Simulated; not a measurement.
TiS₂:
```
TiS2
1.0
    3.41540     0.00000     0.00000
   -1.70770     2.95783     0.00000
    0.00000     0.00000     5.78899
S Ti
2 1
Direct
  0.33333   0.66667   0.24218
  0.66667   0.33333   0.75782
  0.00000   0.00000   0.00000
```

Relaxed with r²SCAN+D4.

Task: Give the Bader charges and basin volumes of the independent atoms, r²SCAN+D4 in a plane-wave PAW code.

Result: 

| atom | Bader charge (e) | Bader volume (Å³) |
|---|---|---|
| S1 | -0.93 | 24.9 |
| Ti3 | +1.86 | 8.6 |

Space group P-3m1 (CdI2 type). The r²SCAN+D4 relaxation kept the symmetry of its start. The run is not spin-polarised.

Potentials: the earlier of the program's two PAW sets. The files were generated under PBE; for other functionals the program regenerates the frozen cores, and for LDA and PBEsol the local potential too.
